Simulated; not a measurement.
Monolayer Zr$_{2}$CO$_{2}$ (M2XT2 MXene (fcc sites)-type, P-3m1 in the vacuum cell, 5 atoms) under equal strain ε along x and y, atoms relaxed, PBE in a plane-wave PAW code. Strained cells keep size and symmetry, so buckling is not allowed; words on stability below refer to the unstrained layer.

```tsv
ε (%)	tension xx (N/m)	gap on the k-mesh (eV)
-4	-15.86	0.60
-2	-7.39	0.80
0	0.00	0.97
2	6.37	1.10
4	?	?
```

Fit the shown tensions and predict the withheld one.

A parabola gives σ = 0.01 + 344.2ε + (-1313)ε² N/m, whose slope estimates C11 + C12. At ε = 0.04 that is 11.68 N/m. The run itself gave 11.81 N/m.

Do the same for the gap, with a straight line.

E_g = 0.95 + (8.35)ε eV gives 1.28 eV. The run gave 1.21 eV, so a line does not hold over the range.

The layer was typed in or built on a layer type; whether it exists free-standing was not checked. The cell was relaxed with PBE under the symmetry of its start; its stability against distortions is not shown here. The run is not spin-polarised. Scalar-relativistic: spin–orbit coupling is off unless named, which matters more the heavier the elements.

Potentials: the later of the program's two PAW sets.
